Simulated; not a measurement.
Problem. Write an input for a single-point calculation of CmPb3 with PBEsol (scalar-relativistic), a cutoff of 420 eV (density cutoff 4 times that), a Γ-centred 6×6×6 mesh and Gaussian smearing of 0.05 eV, with collinear spin, starting moments 7.00, 0.00, 0.00, 0.00 μB on the atoms in order. Forces, stress and eigenvalues are wanted, and also Löwdin populations. The structure:
```
CELL_PARAMETERS angstrom
5.0311521720 0.0000000000 0.0000000000
0.0000000000 5.0311521720 0.0000000000
0.0000000000 0.0000000000 5.0311521720
ATOMIC_POSITIONS crystal
Cm 0.0000000000 0.0000000000 0.0000000000
Pb 0.0000000000 0.5000000000 0.5000000000
Pb 0.5000000000 0.5000000000 0.0000000000
Pb 0.5000000000 0.0000000000 0.5000000000
```

Solution. 
```yaml
crystal:
  lattice:
    - [5.031152172, 0.0, 0.0]
    - [0.0, 5.031152172, 0.0]
    - [0.0, 0.0, 5.031152172]
  atoms:
    - { symbol: Cm, position: [0.0, 0.0, 0.0], spin: 7.0 }
    - { symbol: Pb, position: [0.0, 0.5, 0.5] }
    - { symbol: Pb, position: [0.5, 0.5, 0.0] }
    - { symbol: Pb, position: [0.5, 0.0, 0.5] }
basis:
  ecutwfc: 420
  ecutrho_ratio: 4
kpoints:
  mp_grid: { grid: [6, 6, 6] }
hamiltonian:
  xc: pbesol
scf:
  occupations: { method: gaussian, width: 0.05 }
output:
  forces: true
  stress: true
  eigenvalues: true
  populations: true
magnetization:
  spin_polarized: true
```

Run as written, it has 60 valence electrons, 2517 plane waves at Γ, 48 symmetry operations and 20 irreducible k-points; it took 12 SCF iterations in all. 

The cell came from substitution into a structure type; no database entry of this phase was matched, which doesn't show that none exists.

The PBEsol single point behind this (4 atoms in its input) took 6.5 s of wall time on 4 threads (processor not recorded). The program was a development build.
